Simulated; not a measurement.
TaC (rock salt, Fm-3m), a = b = c = 4.462 Å, α = β = γ = 90.00°; the cell used has 2 atoms.

Relaxed with r²SCAN.

Task: Which orbitals make up the states near the Fermi level at the r²SCAN level (PAW)?

Result: Within 0.5 eV of the Fermi level: Ta 5d 71 %, C 2p 24 %. Projections are on Löwdin-orthogonalised atomic valence shells; empty p or d shells of many metals are not among them.

Task: Tabulate the density of states.

Result: States/eV per cell of 2 atoms, in 0.25 eV bins, energy from the Fermi level.

```
E (eV)  total  Ta 5d  C 2p  Ta 6s
------  -----  -----  ----  -----
-7.85    0.43   0.16  0.19   0.04
-7.60    0.65   0.24  0.30   0.07
-7.35    0.72   0.27  0.33   0.07
-7.10    0.74   0.27  0.35   0.07
-6.85    0.79   0.28  0.39   0.07
-6.60    0.86   0.29  0.45   0.08
-6.35    0.68   0.23  0.36   0.05
-6.10    0.54   0.18  0.29   0.04
-5.85    0.52   0.19  0.28   0.03
-5.60    1.35   0.60  0.68   0.02
-5.35    3.67   1.55  1.94   0.01
-5.10    3.20   1.44  1.63   0.01
-4.85    2.40   1.21  1.12   0.01
-4.60    1.55   0.82  0.69   0.00
-4.35    1.11   0.56  0.52   0.00
-4.10    0.87   0.42  0.42   0.00
-3.85    0.71   0.33  0.35   0.00
-3.60    0.59   0.26  0.31   0.00
-3.35    0.50   0.21  0.27   0.00
-3.10    0.42   0.17  0.24   0.00
-2.85    0.36   0.14  0.21   0.00
-2.60    0.27   0.10  0.16   0.00
-2.35    0.23   0.08  0.14   0.00
-2.10    0.26   0.10  0.15   0.00
-1.85    0.34   0.14  0.19   0.00
-1.60    0.37   0.18  0.17   0.00
-1.35    0.42   0.24  0.16   0.00
-1.10    0.48   0.31  0.16   0.00
-0.85    0.50   0.33  0.15   0.00
-0.60    0.52   0.36  0.14   0.01
-0.35    0.55   0.38  0.14   0.01
-0.10    0.58   0.41  0.14   0.01
0.15     0.62   0.45  0.14   0.01
0.40     0.66   0.48  0.14   0.01
0.65     0.70   0.52  0.14   0.01
0.90     0.76   0.57  0.15   0.01
1.15     0.85   0.64  0.16   0.01
1.40     0.96   0.73  0.17   0.02
1.65     0.90   0.71  0.14   0.01
1.90     1.01   0.78  0.16   0.02
2.15     1.16   0.91  0.18   0.02
2.40     1.36   1.10  0.19   0.02
2.65     1.57   1.30  0.20   0.02
2.90     1.59   1.32  0.19   0.02
3.15     1.52   1.23  0.21   0.03
3.40     1.80   1.35  0.33   0.06
3.65     1.88   1.36  0.38   0.08
3.90     1.60   1.19  0.32   0.05
4.15     2.74   2.31  0.34   0.05
4.40     0.78   0.55  0.16   0.02
4.65     0.57   0.34  0.14   0.02
```

The cell was relaxed with r²SCAN under the symmetry of its start. The run is not spin-polarised. Spin–orbit coupling is left out wherever it is not named.

Potentials: the earlier of the program's two PAW sets. The files were generated under PBE; for other functionals the program regenerates the frozen cores, and for LDA and PBEsol the local potential too.
